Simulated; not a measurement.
## From formation energies to a reaction energy: Sr7Tl

Theory: DFT PBE, scalar-relativistic, plane waves, PAW. All cells share a 420 eV cutoff and Γ-centred k meshes spaced at most about 0.3 Å⁻¹ (about 0.25 or finer for metals, 2π included). No spin polarisation.

The zero of energy is the elements' standard structures at the same level; no fitted shifts are applied.

Temperature and zero-point effects are left out. Spin–orbit coupling, which can matter for Tl, is left out.

A trial structure of Sr7Tl (reached from: Mg7Sn type (P-6m2); relaxed: space group P-6m2 (No. 187), a = 8.310 Å, c = 6.618 Å) has a formation energy of -0.016 eV/atom. At its composition the lowest mixture among the elements and 5 reference phases computed alike (others may be missing) consists of these:

```tsv
phase	source	ΔE_f (eV/atom)
Sr (solid)	element	0.000
SrTl (Pm-3m)	Materials Project	-0.435
```

Question: Write the balanced decomposition and find its energy per atom, per formula unit and per mole of formula units.

Answer: Balancing Sr and Tl gives Sr7Tl → 6 Sr + SrTl. The left side holds 8 atoms, and the products take 6/8 (Sr) and 2/8 (SrTl) of them. The mixture therefore lies at 6/8 × (0.000) + 2/8 × (-0.435) = -0.109 eV/atom. The reaction energy is -0.109 − (-0.016) = -0.093 eV/atom. Times 8 atoms that is -0.744 eV per Sr7Tl, and times 96.485 it is -72 kJ per mole of Sr7Tl. Decomposition is downhill, so the trial structure is unstable against this mixture.
